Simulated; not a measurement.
Input:

Input:
```yaml
crystal:
  lattice:
    - [-4.7993462543, 4.7993462543, 2.4638570757]
    - [4.7993462543, -4.7993462543, 2.4638570757]
    - [4.7993462543, 4.7993462543, -2.4638570757]
  atoms:
    - { symbol: Si, position: [0.25, 0.25, 0.0] }
    - { symbol: Si, position: [0.75, 0.75, 0.0] }
    - { symbol: Si, position: [0.6681802492, 0.8318197508, 0.5] }
    - { symbol: Si, position: [0.3318197508, 0.1681802492, 0.5] }
    - { symbol: Si, position: [0.8318197508, 0.3318197508, 0.1636395016] }
    - { symbol: Si, position: [0.1681802492, 0.6681802492, 0.8363604984] }
    - { symbol: W, position: [0.2759282051, 0.4247919433, 0.7007201484] }
    - { symbol: W, position: [0.7240717949, 0.5752080567, 0.2992798516] }
    - { symbol: W, position: [0.4247919433, 0.7240717949, 0.1488637381] }
    - { symbol: W, position: [0.5752080567, 0.2759282051, 0.8511362619] }
    - { symbol: W, position: [0.2240717949, 0.9247919433, 0.1488637381] }
    - { symbol: W, position: [0.7759282051, 0.0752080567, 0.8511362619] }
    - { symbol: W, position: [0.0752080567, 0.2240717949, 0.2992798516] }
    - { symbol: W, position: [0.9247919433, 0.7759282051, 0.7007201484] }
    - { symbol: W, position: [0.25, 0.75, 0.5] }
    - { symbol: W, position: [0.75, 0.25, 0.5] }
kpoints:
  mp_grid: { grid: [9, 9, 9] }
basis: { xc_grid: 2 }
hamiltonian:
  xc: pbesol
  pseudopotentials: { paw: { folder: ./paw }, kind: paw }
scf:
  occupations: { method: gaussian, width: 0.05 }
relax:
  f_tol: 0.002
  max_steps: 60
  cell: { stress_tol: 0.015 }
output: { eigenvalues: true }
```

Output (shortened):

```
Pseudopotential: Si, paw, valence charge 4
Pseudopotential: W, paw, valence charge 14
Functional definition: PBEsol
Crystal: 16 atoms, lattice volume = 227.007 Å³
Basis set: ecut = 420 eV, 4397 PW (Γ), exchange–correlation on 100×100×100 points (8 copies of the dense FFT grid, shifted against one another)
Bands: 99, of which v1, the nominal top of the filled ones, is band 82 counted from 1 (81 counted from 0)
Symmetry: 16 space group operations
Space group: I4/mcm (ITA 140), of the structure as read, at distance tolerance 6.1e-5 Å
k-points: 75 of 729
SCF 1 converged in 7 iterations: F = -106308.441990 eV  dr2 = 2.54e-8
relax step   1: F+E_penalty+E_count = -106308.44199020 eV  Δ(F+E_penalty+E_count) = +0.000e0 eV  max|allowed force component| = 1.408e-2 eV/Å  Δτ_max = 0.0000 Å  P =  0.000 GPa  Ω = 227.007 Å³  (7 SCF iters, dr2 threshold 1.00e-7 eV, accepted)
Crystal: 16 atoms, lattice volume = 227.024 Å³
Basis set: ecut = 420 eV, 4389 PW (Γ), exchange–correlation on 100×100×100 points (8 copies of the dense FFT grid, shifted against one another)
SCF 2 converged in 6 iterations: F = -106308.442072 eV  dr2 = 7.51e-11
relax step   2: F+E_penalty+E_count = -106308.44207182 eV  Δ(F+E_penalty+E_count) = -8.163e-5 eV  max|allowed force component| = 8.112e-3 eV/Å  Δτ_max = 0.0021 Å  P = +0.001 GPa  Ω = 227.024 Å³  energy of the carried Pulay correction = -6.126e-6 eV  (6 SCF …
Crystal: 16 atoms, lattice volume = 227.022 Å³
SCF 3 converged in 6 iterations: F = -106308.442116 eV  dr2 = 6.29e-12
relax step   3: F+E_penalty+E_count = -106308.44211554 eV  Δ(F+E_penalty+E_count) = -4.371e-5 eV  max|allowed force component| = 3.413e-4 eV/Å  Δτ_max = 0.0005 Å  P = -0.005 GPa  Ω = 227.022 Å³  energy of the carried Pulay correction = -5.186e-6 eV  (6 SCF …
Crystal: 16 atoms, lattice volume = 227.022 Å³
SCF 4 converged in 8 iterations: F = -106308.442126 eV  dr2 = 4.26e-16
relax step   4: F+E_penalty+E_count = -106308.44212625 eV  Δ(F+E_penalty+E_count) = -1.072e-5 eV  max|allowed force component| = 3.421e-4 eV/Å  Δτ_max = 0.0000 Å  P = -0.005 GPa  Ω = 227.022 Å³  stress off target by 7.92e-3 GPa  SCF on the basis re-selected …
SCF converged after 8 iterations
Stability not checked: this state was not tested for a lower state beside it, because too few of the mixer's solves of this state at the end of the SCF gave a …
Free energy (F): -106308.442126 eV
Harris-Foulkes:  -106308.442126 eV  (|F-HF|=2.91e-11)
Internal energy: -106308.432076 eV  (E = F + TS)
E sigma→0 (E₀):  -106308.437101 eV
Entropy (-TS):   -0.010051 eV (-0.628 meV/atom)
Fermi energy:    19.940277 eV
--- Per-component energies (eV) ---
  E_band       = -899.136578
  E_kinetic    = 4509.189254
  E_local      = -7043.531208  (includes V_loc(G=0)·N_el)
  E_nonlocal   = -93.537388
  E_hartree    = 3003.440285
  E_xc         = -3014.167755
  E_vxc        = -2624.033076  (∫ρ·V_xc dr)
  E_paw        = -87500.261517  (= ΣΔE_a)
  E_vpaw       = -1654.106399  (= ΣTr[D̂ρ^β])
  E_aug_tail   = 0.001671  (compensation charges beyond the density's cutoff)
  E_ewald      = -16171.973359
  E_core_change = 2.407942  (= ΣΔE_core)
  E_smearing   = -0.010051  (= −TS)
  E_closure    =  0.000000  (closes the sum)
  Σ components = -106308.442126   (vs F -106308.442126, Δ=0.00e0)
--- Forces (eV/Å), atoms counted from 1 ---
  atom   1  Si     0.00000000     0.00000000     0.00000000
  atom   2  Si     0.00000000     0.00000000     0.00000000
  atom   3  Si     0.00034215    -0.00034215     0.00000000
  atom   4  Si    -0.00034215     0.00034215     0.00000000
  atom   5  Si     0.00034215     0.00034215     0.00000000
  atom   6  Si    -0.00034215    -0.00034215     0.00000000
  atom   7  W      0.00033560    -0.00029098     0.00000000
  atom   8  W     -0.00033560     0.00029098     0.00000000
  atom   9  W      0.00029098     0.00033560     0.00000000
  atom  10  W     -0.00029098    -0.00033560     0.00000000
  atom  11  W      0.00033560     0.00029098     0.00000000
  atom  12  W     -0.00033560    -0.00029098     0.00000000
  atom  13  W      0.00029098    -0.00033560     0.00000000
  atom  14  W     -0.00029098     0.00033560     0.00000000
  atom  15  W      0.00000000     0.00000000     0.00000000
  atom  16  W      0.00000000     0.00000000     0.00000000
  max |Σ_I F_I| component: 2.07e-17 eV/Å
--- Stress (GPa, compression-positive) ---
       -0.003687       0.000000       0.000000
        0.000000      -0.003687       0.000000
        0.000000       0.000000      -0.007920
  P = ⅓ Tr σ = -0.0051 GPa (-0.051 kbar)
--- Band table (eV; the first three rows and the last of 75) ---
  k-point 0: bands = ["-54.2368", "-54.2094", "-54.2094", "-54.1866", "-54.1836", "-54.1822", "-54.1668", "-54.1668", "-54.1542", "-53.9808", "-19.6161", "-18.7743", "-18.7743", "-18.7696", "-18.7631", "-18.7604", "-18.7604", "-18.6760", "-18.6181", …
  k-point 1: bands = ["-54.2363", "-54.2104", "-54.2091", "-54.1865", "-54.1834", "-54.1832", "-54.1666", "-54.1662", "-54.1542", "-53.9808", "-19.6160", "-18.7893", "-18.7799", "-18.7711", "-18.7599", "-18.7506", "-18.7424", "-18.6761", "-18.6243", …
  k-point 2: bands = ["-54.2348", "-54.2130", "-54.2080", "-54.1865", "-54.1856", "-54.1828", "-54.1662", "-54.1649", "-54.1541", "-53.9808", "-19.6160", "-18.7994", "-18.7950", "-18.7628", "-18.7586", "-18.7310", "-18.7243", "-18.6764", "-18.6343", …
  k-point 74: bands = ["-54.2244", "-54.2149", "-54.2146", "-54.1975", "-54.1859", "-54.1809", "-54.1616", "-54.1615", "-54.1546", "-53.9808", "-19.6157", "-18.8195", "-18.7702", "-18.7684", "-18.7422", "-18.7404", "-18.6774", "-18.6600", "-18.6581", …
--- Relaxed structure (3 steps of the walk, 3 accepted, 1 SCFs on fresh bases) ---
  F+E_penalty+E_count = -106308.44212625 eV   max|allowed force component| = 3.421e-4 eV/Å   (the final SCF, on the basis selected at the relaxed cell)
  cell:  # Å, volume = 227.0217 Å³
    - [-4.7986843406020565, 4.7986843406020565, 2.4646937791195698]
    - [4.7986843406020565, -4.7986843406020565, 2.4646937791195698]
    - [4.7986843406020565, 4.7986843406020565, -2.4646937791195698]
  atoms:
    - { symbol: Si, position: [0.25000000000000006, 0.25000000000000006, 0.0] }
    - { symbol: Si, position: [0.7500000000000001, 0.7500000000000001, 0.0] }
    - { symbol: Si, position: [0.6680543335489544, 0.8319456664510458, 0.5000000000000001] }
    - { symbol: Si, position: [0.3319456664510457, 0.16805433354895435, 0.5] }
    - { symbol: Si, position: [0.8319456664510458, 0.33194566645104573, 0.1638913329020914] }
    - { symbol: Si, position: [0.1680543335489543, 0.6680543335489543, 0.8361086670979088] }
    - { symbol: W, position: [0.2759214298422519, 0.42470903383615943, 0.7006304636784113] }
    - { symbol: W, position: [0.7240785701577481, 0.5752909661638407, 0.2993695363215888] }
    - { symbol: W, position: [0.42470903383615943, 0.7240785701577482, 0.14878760399390745] }
    - { symbol: W, position: [0.5752909661638406, 0.27592142984225193, 0.8512123960060924] }
    - { symbol: W, position: [0.22407857015774818, 0.9247090338361597, 0.14878760399390756] }
    - { symbol: W, position: [0.7759214298422521, 0.07529096616384076, 0.8512123960060927] }
    - { symbol: W, position: [0.0752909661638407, 0.2240785701577481, 0.2993695363215888] }
    - { symbol: W, position: [0.9247090338361595, 0.775921429842252, 0.7006304636784113] }
    - { symbol: W, position: [0.25000000000000006, 0.75, 0.5] }
    - { symbol: W, position: [0.75, 0.25000000000000006, 0.5] }
```

Cost: about 6 core-minutes (a rough figure) on shared cores.

The workflow started from a Materials Project entry (that database holds measured and hypothetical structures alike); the Crystallography Open Database copy checked does not list it. Whether it is the stable phase at ambient conditions was not checked. Symmetry was held in the PBEsol relaxation; its stability against distortions is not shown here. No spin polarisation was allowed. Scalar-relativistic: spin–orbit coupling is off unless named, which matters more the heavier the elements.

Potentials: the earlier of the program's two PAW sets. The files were generated under PBE; for other functionals the program regenerates the frozen cores, and for LDA and PBEsol the local potential too.

The program is a plane-wave DFT code.
